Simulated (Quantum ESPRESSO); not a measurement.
```
CELL_PARAMETERS angstrom
      3.77051     0.00000     0.00000
      0.00000     3.77051     0.00000
      0.00000     0.00000     3.88477
ATOMIC_POSITIONS crystal
  H  0.15896 0.15896 0.84433
  H  0.15896 0.84104 0.15567
  H  0.84104 0.84104 0.84433
  H  0.84104 0.15896 0.15567
  N  0.00000 0.00000 0.00000
  Cl 0.50000 0.50000 0.50000
```
The cell was made here from a computed Materials Project entry: strained by +2 % along the cube axis and by -1 % across it, atoms relaxed (PBE without dispersion, pw.x of a modified build of Quantum ESPRESSO, symmetry kept). The parent is H4NCl in P-43m; whether this form has been observed was not checked. Stability against distortions was not tested.

A lattice sum over point charges, one formal value an element (H +1, N -3, Cl -1), with no Sternheimer factor, costs far less than a self-consistent run. Taken along the main axis of each site's self-consistent tensor, it gives:

```json
[
 {"site": "H (atoms 1, 2, 3, 4)", "V along that axis, point charges (a.u.)": "-0.718"},
 {"site": "Cl (atom 6)", "V along that axis, point charges (a.u.)": "0.002"}
]
```

Question: How do the values of the PAW reconstruction of the field gradient on a scalar-relativistic PBE ground state (Quantum ESPRESSO, JTH datasets) compare?

Answer: 
```tsv
site	Vzz, PAW (a.u.)	PAW over point charges
H	0.272	-0.4
Cl	0.069	–
```
Along that axis the sign differs on H.  Cores are frozen. Against all-electron runs on small test molecules, this scheme's |Vzz| missed by −3 to +1 % on H, −3 to −9 % on Cl.
